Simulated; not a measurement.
Generalised stacking fault of NbC (rock salt) on the {100} plane. The cell below holds the perfect crystal with the plane normal along z; tilting its third vector by the shift puts one fault into each cell, between planes 2.24 Å apart, at fixed cell height.

```yaml
crystal:
  lattice:
    - [3.16916, 0.00000, 0.00000]
    - [0.00000, 3.16916, 0.00000]
    - [1.58458, 1.58458, 6.72280]
  atoms:
    - { symbol: C, position: [0.00000, 0.00000, 0.83333] }
    - { symbol: C, position: [0.33333, 0.33333, 0.16667] }
    - { symbol: C, position: [0.66667, 0.66667, 0.50000] }
    - { symbol: Nb, position: [0.50000, 0.50000, 0.83333] }
    - { symbol: Nb, position: [0.83333, 0.83333, 0.16667] }
    - { symbol: Nb, position: [0.16667, 0.16667, 0.50000] }
```

In-plane vectors a = (3.169, 0.000) Å, b = (0.000, 3.169) Å, area 10.04 Å². The shift is s times the vector a + b (length 4.482 Å), so s = 1 restores the start. Atoms relax along the normal only. γ = [E(shift) − E(0)] / area.

These are r2SCAN (plane waves to 500 eV, PAW, scalar-relativistic) values and carry that method's errors. k mesh 13×13×13 (Γ-centred), Fermi-Dirac smearing 0.05 eV. E is the zero-smearing estimate. Some relaxations began with atoms very close together and may have settled on another branch. With partly filled bands, the k mesh leaves noise in γ, roughly 0.02 J/m² as judged from a few cases. Faults lie only 6.7 Å apart, and holding the cell height raises γ above its relaxed value. NbC is run without spin polarisation. NbC was relaxed with its symmetry unable to fall. The zero of γ is zero shift. The last digit holds for this mesh only.

```json
[
 {"s": "0.000", "γ (J/m²)": "0.00"},
 {"s": "0.083", "γ (J/m²)": "withheld"},
 {"s": "0.167", "γ (J/m²)": "1.71"},
 {"s": "0.250", "γ (J/m²)": "3.04"},
 {"s": "0.333", "γ (J/m²)": "4.24"},
 {"s": "0.417", "γ (J/m²)": "5.15"},
 {"s": "0.500", "γ (J/m²)": "5.48"},
 {"s": "0.583", "γ (J/m²)": "5.15"},
 {"s": "0.667", "γ (J/m²)": "4.24"},
 {"s": "0.750", "γ (J/m²)": "3.04"},
 {"s": "0.833", "γ (J/m²)": "1.71"},
 {"s": "0.917", "γ (J/m²)": "withheld"}
]
```

Q: Fit a Fourier form (three harmonics of 1 − cos and sin) to the given rows and predict γ at s = 0.083.

A: Least squares on the 10 given rows: γ = (2.677)·[1 − cos(2πs)] + (0.150)·[1 − cos(4πs)] + (0.070)·[1 − cos(6πs)], in J/m²; root-mean-square residual 0.008 J/m². At 0.083 the fit gives 0.50 J/m²; the calculation gives 0.53 J/m², so the interpolation is off by -0.03 (-5.7 %). 

(The slope of γ gives the shear force per area between the displaced halves; near zero shift its curvature is an elastic stiffness.)
